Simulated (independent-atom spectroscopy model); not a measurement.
## X-ray reflectivity of NbN / Ir / Si / Al₂O₃

Calculated: specular X-ray reflectivity by Parratt recursion with Névot-Croce roughness and Henke factors; no beam divergence or background; θ is the grazing angle of incidence, not 2θ. Photon energy 10000 eV; layers from the top.

| layer | density (g/cm³) | thickness (nm) | roughness of its top (nm) |
| --- | --- | --- | --- |
| NbN | 7.68 | 1.93 | 0.22 |
| Ir | 21.07 | 29.9 | 0.36 |
| Si | 2.28 | 1.6 | 0.53 |
| Al₂O₃ | 3.95 | substrate | 0.53 |

(θ (°), log₁₀ R): (0.070, -0.01), (0.090, -0.01), (0.110, -0.01), (0.130, -0.01), (0.150, -0.02), (0.170, -0.02), (0.190, -0.02), (0.210, -0.03), (0.230, -0.03), (0.250, -0.03), (0.270, -0.04), (0.290, -0.04), (0.310, -0.05), (0.330, -0.06), (0.350, -0.06), (0.370, -0.08), (0.390, -0.09), (0.410, -0.12), (0.430, -0.16), (0.450, -0.25), (0.470, -0.52), (0.490, -0.67), (0.510, -1.10), (0.530, -1.06), (0.550, -1.11), (0.570, -1.72), (0.590, -1.64), (0.610, -1.39), (0.630, -1.67), (0.650, -2.63), (0.670, -2.09), (0.690, -1.78), (0.710, -1.95), (0.730, -2.78), (0.750, -3.04), (0.770, -2.26), (0.790, -2.19), (0.810, -2.52), (0.830, -3.53), (0.850, -3.13), (0.870, -2.65), (0.890, -2.62), (0.910, -2.86), (0.930, -3.30), (0.950, -3.39), (0.970, -3.14), (0.990, -3.02), (1.010, -3.03), (1.030, -3.15), (1.050, -3.44)

The reflectivity stays below one half from 0.47° on. Away from its ends the grid shows 6 minima deeper than 0.02 in log₁₀ R, and log₁₀ R is -3.4 at 1.05°.
